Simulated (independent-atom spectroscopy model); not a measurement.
# X-ray fluorescence of Sr₂H₄Pd

Material: Sr₂H₄Pd, density 4.61 g/cm³ (from a DFT-relaxed cell). Calculated with the Sherman equation for a thick sample under monochromatic light: primary fluorescence only, ideal detector. Only a fixed set of main lines is modelled (Kα, Kβ; from Sc Lℓ, Lη, Lα, Lβ1-4,6,15, Lγ1-3; from Gd Mα and Mβ, which are rough), and Siegbahn partners within 80 eV are merged at their weighted mean. Lines under 1 keV or 0.3 % are left out.

Input settings:

```yaml
task: "xrf"
elements: ["Sr", "H", "Pd"]
counts: [2, 4, 1]
density: 4.61   # g/cm^3
photon_energy: 40.0   # keV
incidence_angle: 45   # deg
take_off_angle: 45   # deg
```

Conditions: 40 keV photons, incidence 45°, take-off 45° from the surface.

| energy (keV) | assignment | relative intensity | depth (μm) |
| --- | --- | --- | --- |
| 14.142 | Sr Kα1,2 | 100.0 | 36 |
| 15.832 | Sr Kβ1,3 | 19.5 | 44 |
| 16.085 | Sr Kβ2 | 2.6 | 45 |
| 21.020 | Pd Kα2 | 32.8 | 29 |
| 21.177 | Pd Kα1 | 62.9 | 30 |
| 23.809 | Pd Kβ1,3 | 21.4 | 38 |
| 24.299 | Pd Kβ2 | 3.7 | 39 |

The depth is the 1/e sampling depth of each line in this geometry.

No peak is listed for H: its lines are not excited, lie outside the range or fall under the cut.
